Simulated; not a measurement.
AlN:
```
CELL_PARAMETERS angstrom
      3.10514     0.00000     0.00000
     -1.55257     2.68913     0.00000
      0.00000     0.00000     4.96880
ATOMIC_POSITIONS crystal
  Al 0.66667 0.33333 0.00361
  Al 0.33333 0.66667 0.50361
  N  0.66667 0.33333 0.62159
  N  0.33333 0.66667 0.12159
```

Relaxed with HSE06. Special points in fractions of this cell's reciprocal vectors: Γ (0.000, 0.000, 0.000); M (0.500, 0.000, 0.000); K (0.333, 0.333, 0.000); A (0.000, 0.000, 0.500); L (0.500, 0.000, 0.500); H (0.333, 0.333, 0.500).

### Question
List the band energies nearest the valence-band maximum at these points for plane-wave PAW HSE06.

### Answer
In eV from the valence-band maximum; about four levels below and three above (degenerate sets whole), none deeper than 8.9 eV; points with the same levels are listed once.

| k | below | above |
|---|---|---|
| Γ | -0.97 -0.97 -0.25 -0.25 0.00 | 5.62 8.20 12.51 |
| M | -3.64 -2.30 -1.89 -0.77 | 7.16 7.20 9.78 |
| K | -4.09 -4.09 -2.69 -2.59 -2.59 | 6.34 9.94 11.36 11.36 |
| A | -0.62 -0.62 -0.62 -0.62 | 8.01 8.01 12.07 12.07 |
| L | -1.62 -1.62 -1.49 -1.49 | 6.67 6.67 10.82 10.82 |
| H | -4.19 -4.19 -0.87 -0.87 | 8.91 8.91 9.36 9.36 |

Space group P6_3mc (wurtzite). Symmetry was held in the HSE06 relaxation. The hybrid was solved on a coarse mesh, the path and, where they were found, the r²SCAN edge points; its band edges are the extreme levels among these.

Potentials: the later of the program's two PAW sets.
